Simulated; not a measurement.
How far is this B₃Rh from the hull?

Theory: DFT PBE, scalar-relativistic, plane waves, PAW. Settings: cutoff 420 eV, Γ-centred meshes spaced at most about 0.3 Å⁻¹, and about 0.25 Å⁻¹ or finer for metals (2π included), Gaussian smearing. No spin polarisation.

Formation energies are uncorrected and refer to the elements' standard structures at the same level.

All energies are static (0 K, no zero-point motion).

The competitors are the elements and 3 reference phases of this chemical system (from databases or known types: B4Rh5, BRh, BRh2), relaxed at the same level; other known phases may be missing.

The candidate was reached from: Co3Rh type (P-6m2).

```
B Rh
1.0
     2.90768    0.00000    0.00000
    -1.45384    2.51812    0.00000
     0.00000    0.00000    4.59739
B Rh
3 1
Cartesian
  1.4538 0.8394 0.0000
  0.0000 1.6787 3.8030
  0.0000 1.6787 0.7944
  1.4538 0.8394 2.2987
```

The lowest competing mixture at this composition:

```
phase         space group             source  share of atoms  ΔE_f (eV/atom)
    B                   -            element          0.5000           0.000
  BRh  P6_3/mmc (No. 194)  Materials Project          0.5000          -0.393
```

Question: What are the hull's energy here, the candidate's formation energy and its margin?

Answer: The hull lies at -0.197 eV/atom, the weighted sum of the last column. The candidate has -0.107 eV/atom, which is 90 meV/atom above it. The candidate matches no cell in the subsets of the Crystallography Open Database and the Materials Project at hand. It is metastable at best. Whether it is a true minimum wasn't tested by phonons. It holds B–B nets (shortest 1.59 Å).
